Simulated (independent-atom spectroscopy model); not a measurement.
# Photoelectron survey of Mn₂Nb

Material: Mn₂Nb, density 7.568 g/cm³ (from a DFT-relaxed cell). Simulated without chemical shifts from Dirac-Slater cross sections, dipole angular factors and TPP-2M paths; analyser transmission is flat. The TPP-2M gap parameter is set to 0, which shortens the paths if the solid is an insulator. Listed are full shells bound by more than 14 eV, with kinetic energy above 150 eV and area above 1 % of the strongest (a doublet is listed only if both partners pass the cuts on binding and kinetic energy, and then whole if its stronger partner passes 1 %); Auger lines and the 2s levels of N, O and F are left out, and shallow levels are bands in real solids.

Input settings:

```yaml
task: "xps"
elements: ["Mn", "Nb"]
counts: [2, 1]
density: 7.568   # g/cm^3
photon_energy: 1486.7   # eV
source_analyser_angle: 54.7   # deg
valence_electrons: 19
tpp_gap_parameter: 0.0   # eV
```

Conditions: photon energy 1486.7 eV, 54.7° between source and analyser.

```
binding energy (eV)  assignment  relative intensity
               30.8    Nb 4p3/2                 6.5
               32.6    Nb 4p1/2                 3.3
               47.2       Mn 3p                23.6
               56.4       Nb 4s                 3.3
               82.3       Mn 3s                11.0
              202.3    Nb 3d5/2                36.8
              205.0    Nb 3d3/2                25.3
              360.6    Nb 3p3/2                38.7
              376.1    Nb 3p1/2                19.6
              466.6       Nb 3s                14.6
              638.7    Mn 2p3/2               100.0
              649.9    Mn 2p1/2                51.3
              769.1       Mn 2s                42.5
```
